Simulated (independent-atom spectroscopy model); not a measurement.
Model calculation of the refractive index n = 1 − δ + i β from Henke atomic scattering factors, independent atoms; the tables cover 30 eV to 30 keV.

The intended calculation: Nb₆AlGe, density 7.787 g/cm³, photon energy 9251.7 eV.

Q: The run returned δ = 1.655e-06 and β = 7.237e-08. What was wrong with the input?

A: The density was typed ten times too small, and δ and β scale with it. The sound input gives δ = 1.655e-05 and β = 7.237e-07. The typed input was:

```yaml
formula: Nb6AlGe
density: 0.7787   # g/cm3
photon_energy: 9251.7   # eV
```
